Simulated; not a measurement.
FeH4Cl2O2 in space group C2/m (No. 12; Fe on 2a, H on 8j, Cl on 4i, O on 4g) under volume change, DFT-r²SCAN+D4 with PAW potentials, shape and atoms relaxed at each volume.

```json
[
 {"V (Å³/atom)": "11.020", "E − E(relaxed) (meV/atom)": "?", "P (GPa)": "?", "gap on the k-mesh (eV)": "?"},
 {"V (Å³/atom)": "11.383", "E − E(relaxed) (meV/atom)": "3.8", "P (GPa)": "1.83", "gap on the k-mesh (eV)": "0.89"},
 {"V (Å³/atom)": "11.746", "E − E(relaxed) (meV/atom)": "0.9", "P (GPa)": "0.80", "gap on the k-mesh (eV)": "0.93"},
 {"V (Å³/atom)": "12.109", "E − E(relaxed) (meV/atom)": "0.0", "P (GPa)": "0.00", "gap on the k-mesh (eV)": "0.96"},
 {"V (Å³/atom)": "12.473", "E − E(relaxed) (meV/atom)": "0.7", "P (GPa)": "-0.62", "gap on the k-mesh (eV)": "1.00"},
 {"V (Å³/atom)": "12.836", "E − E(relaxed) (meV/atom)": "?", "P (GPa)": "?", "gap on the k-mesh (eV)": "?"},
 {"V (Å³/atom)": "13.199", "E − E(relaxed) (meV/atom)": "5.4", "P (GPa)": "-1.39", "gap on the k-mesh (eV)": "1.04"}
]
```

### Question
What belongs in the gaps?

### Answer

- 12.836, E − E(relaxed) (meV/atom): 2.7
- 12.836, P (GPa): -1.06
- 12.836, gap on the k-mesh (eV): 1.02
- 11.020, E − E(relaxed) (meV/atom): 9.4
- 11.020, P (GPa): 3.16
- 11.020, gap on the k-mesh (eV): 0.85

### Question
What does a third-order Birch–Murnaghan fit give for V₀, B₀ and B′?

### Answer
V₀ = 12.11 Å³/atom, B₀ = 23.2 GPa, B′ = 8.1.

### Question
How does the gap respond to pressure near equilibrium?

### Answer
dE_g/d ln V ≈ 1.0 eV, so dE_g/dP = −(dE_g/d ln V)/B₀ ≈ -44 meV/GPa (for the gap sampled on this mesh).

The workflow started from a Materials Project entry (that database holds measured and hypothetical structures alike); the Crystallography Open Database files this formula in space group No. 12, but the cells were not matched. Whether it is the stable phase at ambient conditions was not checked. Symmetry was held in the r²SCAN+D4 relaxation; its stability against distortions is not shown here. Magnetic state: ferromagnetic, the only order run, not a proven ground state. The cell computed holds one magnetic atom, so no antiferromagnetic order was within reach. Other orbital occupations within this spin state were not tried. No Hubbard U is applied.

Potentials: the later of the program's two PAW sets.
